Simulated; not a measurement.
**Zr vacancy in ZrO2**

These are results of DFT PBE, scalar-relativistic, plane waves, PAW, not measurements. Settings: 420 eV cutoff, 2×2×2 k-mesh, shifted by half a step, Gaussian smearing of 0.01 eV, collinear spin.

Host crystal, relaxed:

```
Zr O
1.0
    -2.01560    2.01560    5.38020
     2.01560   -2.01560    5.38020
     2.01560    2.01560   -5.38020
Zr O
2 4
Direct
  0.00000 0.00000 0.00000
  0.75000 0.25000 0.50000
  0.79882 0.79882 0.00000
  0.20118 0.20118 0.00000
  0.95118 0.45118 0.50000
  0.54882 0.04882 0.50000
```

Supercell of 30 atoms, rows in host cell vectors: -1 1 1; 2 1 2; -1 0 -2. Atoms relax at the host's cell, keeping the symmetry that the supercell leaves at the site. The cell is small, so energies carry finite-size errors of tenths of an eV. The host's Kohn–Sham gap is 3.90 eV.

Defect: Zr vacancy at (0.000, 0.000, 0.000) of the host cell, charge 0.

Task: Give the relaxed supercell.

Result:
```
Zr O
1.0
     6.04680   -2.01560   -5.38020
     2.01560    6.04680    5.38020
    -2.01560   -6.04680    5.38020
Zr O
9 20
Direct
  0.00672 0.99186 0.00176
  0.40990 0.61486 0.80814
  0.59328 0.39504 0.18514
  0.19010 0.79824 0.40496
  0.69931 0.54519 0.66104
  0.90069 0.36172 0.04588
  0.30000 0.95000 0.85000
  0.51584 0.75412 0.25481
  0.08416 0.13896 0.43828
  0.99718 0.79698 0.79311
  0.20909 0.60876 0.21130
  0.60282 0.19593 0.99981
  0.80000 0.97516 0.37516
  0.39091 0.40221 0.59966
  0.80000 0.42484 0.82484
  0.00254 0.20034 0.19124
  0.39613 0.80019 0.00302
  0.59746 0.58870 0.39779
  0.20387 0.00689 0.60407
  0.70116 0.75513 0.85344
  0.89884 0.55228 0.25397
  0.30000 0.14656 0.04656
  0.47800 0.91683 0.43522
  0.12200 0.35722 0.63883
  0.68161 0.36478 0.44278
  0.91839 0.16117 0.88317
  0.30000 0.75344 0.65344
  0.49831 0.54603 0.04487
  0.10169 0.94656 0.24772
```
Around the defect: 4 O at 2.29 Å, 2 O at 2.42 Å. The run ended with a moment of 4.00 μB, which may not be the ground spin state.

This form isn't the usual stable structure of the compound.

Timing: one of the runs behind this, the PBE single point (30 atoms in its input), took 11 s of wall time on 4 threads of Arm Neoverse N1, with a peak memory of 1.2 GiB. Launch command: `dft run input.yaml --threads 4 --pin off --max-ram 6144MiB --backend cpu --events-out ev --progress --plain --runs-dir out`. The machine was shared, so the time is rough. The program was a development build.
